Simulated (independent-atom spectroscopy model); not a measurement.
Calculated for a thin film: kinematic factor at the mean atomic weight, Rutherford cross section in the laboratory frame with L'Ecuyer screening, area = atoms × cross section. Energy loss, isotope splitting and nuclear resonances are left out, resolution is ideal, and atoms about as light as the ion give no peak. Conditions: 2 MeV ⁴He ions, scattering angle 165°.

Question: Which composition gives this spectrum?

```
energy (keV)  relative intensity
        1744                 9.9
        1811                17.4
        1845               100.0
```

In this model the signal per atom, relative to the largest, is 0.397 for the peak at 1744, 0.697 for the peak at 1811, 1.00 for the peak at 1845.

A. TbInPt₄
B. TbInPt
C. Tb₂In₁₆Pt₇
D. Tb₅In₄Pt₂

Answer: A. Assignments: 1744 In, 1811 Tb, 1845 Pt. Intensity over signal per atom gives In 9.9/0.397 ≈ 25, Tb 17.4/0.697 ≈ 25, Pt 100.0/1.00 ≈ 100, in the ratio 1 : 1 : 4.
